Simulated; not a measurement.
**FeMoAs2: competing structures**

All numbers below come from DFT PBE, scalar-relativistic, plane waves, PAW. Settings: cutoff 420 eV, Γ-centred meshes spaced at most about 0.3 Å⁻¹, and about 0.25 Å⁻¹ or finer for metals (2π included), Gaussian smearing. Spin is collinear in cells that carry moments; the others ran without spin or lost their moments.

Energies over the elements count from the elements' standard structures at the same level, with no fitted energy shifts.

Temperature and zero-point effects are left out. Larger cells and other orderings weren't all tried, so the list isn't exhaustive. The reference form of As is held partly by dispersion forces, which this level lacks. The magnetic state reached may not be the lowest.

Invented guesses were relaxed alike, and ends that match in structure, energy and magnetic state were merged. ΔE counts from the first row. Coordination counts As atoms around Fe and Mo (those within 1.25 times the shortest such distance or 1.15 times the sum of covalent radii, 1.27 where that leaves under three; the shortest distance is added where it exceeds 1.18 times the sum of covalent radii). The ends were matched against large subsets of the Crystallography Open Database and the Materials Project, so a missing match doesn't prove that a structure is unreported.

```json
{"#": "1", "reached from": "Sn2PdAu type (P-3m1)", "type and space group": "P-3m1 (No. 164)", "atoms": "4", "Å³/atom": "15.1", "coordination": "Fe 6, Mo 6", "ΔE (meV/atom)": "0", "gap on mesh (eV)": "0.00", "moments": "none", "in databases": "no match"}
{"#": "2", "reached from": "ScFeC2 type (P4/nmm)", "type and space group": "P4/nmm (No. 129)", "atoms": "8", "Å³/atom": "15.1", "coordination": "Fe 4, Mo 9", "ΔE (meV/atom)": "344", "gap on mesh (eV)": "0.00", "moments": "none", "in databases": "no match"}
{"#": "3", "reached from": "random cell", "type and space group": "I4/mmm (No. 139)", "atoms": "4", "Å³/atom": "17.4", "coordination": "Fe 4, Mo 4", "ΔE (meV/atom)": "728", "gap on mesh (eV)": "0.00", "moments": "parallel, 2.5 μB", "in databases": "no match"}
{"#": "4", "reached from": "random cell", "type and space group": "P6/mmm (No. 191)", "atoms": "4", "Å³/atom": "19.6", "coordination": "Fe 6, Mo 12 from 3.4 Å", "ΔE (meV/atom)": "1245", "gap on mesh (eV)": "0.00", "moments": "opposed, unequal moments (Fe +0.3, Mo -1.5 μB)", "in databases": "no match"}
```

The lowest: Space group P-3m1 (No. 164), trigonal, a = 3.430 Å, c = 5.916 Å. Fe has 6 As at 2.36 Å and 2 Mo at 2.96 Å; Mo has 6 As at 2.59 Å and 2 Fe at 2.96 Å; around As lie 3 Fe at 2.36 Å and 3 Mo at 2.59 Å. Its energy over the elements is −0.15 eV/atom. It lies below the elements, which doesn't yet make it stable against other compounds or structures. An observed structure of this formula, if there is one, may be missing.

```cif
data_structure
_symmetry_space_group_name_H-M 'P-3m1'
_symmetry_Int_Tables_number 164
_cell_length_a 3.4304
_cell_length_b 3.4304
_cell_length_c 5.9164
_cell_angle_alpha 90.000
_cell_angle_beta 90.000
_cell_angle_gamma 120.000
_cell_volume 60.29
loop_
_atom_site_label
_atom_site_type_symbol
_atom_site_symmetry_multiplicity
_atom_site_Wyckoff_symbol
_atom_site_fract_x
_atom_site_fract_y
_atom_site_fract_z
_atom_site_occupancy
Fe1 Fe 1 b 0.00000 0.00000 0.50000 1
Mo1 Mo 1 a 0.00000 0.00000 0.00000 1
As1 As 2 d 0.33333 0.66667 0.28178 1
```

The second: Space group P4/nmm (No. 129), tetragonal, a = 3.412 Å, c = 10.367 Å. Around Fe lie 4 As at 2.34 Å and 4 Fe at 2.41 Å; Mo is surrounded by 5 As at 2.68–2.70 Å and 4 As at 2.92 Å; around As on its first site lie 4 Fe at 2.34 Å, 1 As at 2.81 Å and 4 Mo at 2.92 Å; As on its second site has 5 Mo at 2.68–2.70 Å, 5 As at 2.81–2.86 Å and 4 As at 3.41 Å. Counting As atoms around Fe and Mo, the first has Fe 6, Mo 6 and the second has Fe 4, Mo 9. Cells relaxed within their symmetry can be saddle points. Some candidate types were left out of the draw beforehand, so a known form may be missing.
